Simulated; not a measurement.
CsPbBr3 in space group Pnma (No. 62; Pb on 4a, Cs on 4c, Br on 8d, Br on 4c) under volume change, LDA in a plane-wave PAW code, shape and atoms relaxed at each volume.

| V (Å³/atom) | E − E(relaxed) (meV/atom) | P (GPa) | gap on the k-mesh (eV) |
|---|---|---|---|
| 33.177 | 17.3 | 1.78 | 1.82 |
| 34.270 | 7.4 | 1.12 | 1.76 |
| 35.364 | 1.8 | 0.53 | 1.72 |
| 36.458 | 0.0 | 0.00 | 1.71 |
| 37.551 | 1.8 | -0.51 | 1.73 |
| 38.645 | 7.1 | -1.03 | 1.76 |
| 39.739 | 15.7 | -1.50 | 1.80 |

### Question
What does a third-order Birch–Murnaghan fit give for V₀, B₀ and B′?

### Answer
V₀ = 36.43 Å³/atom, B₀ = 18.1 GPa, B′ = 1.1.

Symmetry was held in the LDA relaxation. Scalar-relativistic: spin–orbit coupling is off unless named, which matters more the heavier the elements.

Potentials: the later of the program's two PAW sets.
